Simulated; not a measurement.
Input and command of a plane-wave DFT calculation:

```yaml
crystal:
  lattice:
    - [4.2184259641, 0.0, 0.0]
    - [0.0, 4.2184259641, 0.0]
    - [0.0, 0.0, 26.8515912465]
  atoms:
    - { symbol: Pb, position: [0.0, 0.5, 0.2793130556] }
    - { symbol: F, position: [0.0, 0.0, 0.3340162368] }
    - { symbol: F, position: [0.5, 0.5, 0.3340162368] }
    - { symbol: Pb, position: [0.5, 0.0, 0.388719418] }
    - { symbol: I, position: [0.0, 0.5, 0.4467702145] }
    - { symbol: I, position: [0.5, 0.0, 0.5532297855] }
    - { symbol: Pb, position: [0.0, 0.5, 0.611280582] }
    - { symbol: F, position: [0.0, 0.0, 0.6659837632] }
    - { symbol: F, position: [0.5, 0.5, 0.6659837632] }
    - { symbol: Pb, position: [0.5, 0.0, 0.7206869444] }
basis:
  ecutwfc: 420
kpoints:
  mp_grid: { grid: [6, 6, 1] }
hamiltonian:
  xc: pbe
  dispersion: d3bj
scf:
  occupations: { method: gaussian, width: 0.05 }
output:
  forces: true
  eigenvalues: true
  write_density: true
  write_potential: true
  elf: true
  volumetric_format: npy
relax:
  adjacent_minimum: "off"
  f_tol: 0.02
  max_steps: 60
efield:
  axis: 3
  dipole_correction: true
  ramp_width: 0.04
```

```bash
dft run input.yaml --threads 1 --pin off --max-ram 3072MiB --backend cpu --events-out ev --progress --plain --runs-dir out
```

Processor: Intel(R) Xeon(R) Platinum 8488C (Sapphire Rapids), 1 thread, on a host shared with other jobs.

How long does it run, and how much memory does it take?

About 2.5 min on 1 thread of Intel(R) Xeon(R) Platinum 8488C (Sapphire Rapids), with other jobs on the host, peak memory 0.79 GiB. It solves 71 bands at 10 k points (the mesh reduced by symmetry) with about 9189 plane waves, in 54 SCF iterations over 7 ionic steps.
